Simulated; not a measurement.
B2Ir:
```xyz
3
Lattice="-1.3926 1.3926 3.4093 1.3926 -1.3926 3.4093 1.3926 1.3926 -3.4093" Properties=species:S:1:pos:R:3 pbc="T T T"
Ir     0.0000     0.0000     0.0000
B      0.0000     0.0000     2.1802
B      0.0000     0.0000     4.6384
```

Relaxed with PBEsol. Special points in fractions of this cell's reciprocal vectors: Γ (0.000, 0.000, 0.000); X (0.000, 0.000, 0.500); P (0.250, 0.250, 0.250); N (0.000, 0.500, 0.000); M (0.500, 0.500, -0.500); S (0.292, 0.708, -0.292); S0 (-0.292, 0.292, 0.292); R (-0.083, 0.083, 0.500); G (0.500, 0.500, -0.083).

Q: List the band energies nearest the Fermi level at these points for DFT-PBEsol with PAW potentials.

A: In eV from the Fermi level; about four levels below and three above (degenerate sets whole), none deeper than 8.9 eV; … stands for higher levels left out; points with the same levels are listed once.

```json
[
 {"k": "Γ", "below": "-5.43 -5.43 -3.35 -2.02", "above": "4.25 4.37 4.37"},
 {"k": "X", "below": "-5.97 -4.32 -0.59 -0.07", "above": "2.10 2.45 2.62"},
 {"k": "P", "below": "-3.16 -3.16 -2.71 -0.62 -0.07", "above": "3.73 5.13 5.13"},
 {"k": "N", "below": "-6.08 -5.26 -5.16 -3.08", "above": "0.14 2.85 4.39"},
 {"k": "M", "below": "-3.35 -3.35 -1.95 -1.26 -1.26", "above": "3.51 7.16 …"},
 {"k": "S", "below": "-5.03 -4.63 -3.01 -0.52", "above": "3.80 4.13 5.30"},
 {"k": "R", "below": "-5.82 -3.78 -2.17 -0.50", "above": "1.09 2.25 4.38"}
]
```

Space group I4/mmm (MoSi2 or CaC2 type). The cell is a constructed one: a structure type filled with these elements; neither database checked (COD, Materials Project) lists it. Its standing as an ambient phase is unchecked. The PBEsol relaxation kept the symmetry of its start; its stability against distortions is not shown here. The run is not spin-polarised. Spin–orbit coupling is left out wherever it is not named.

Potentials: the earlier of the program's two PAW sets. The files were generated under PBE; for other functionals the program regenerates the frozen cores, and for LDA and PBEsol the local potential too.
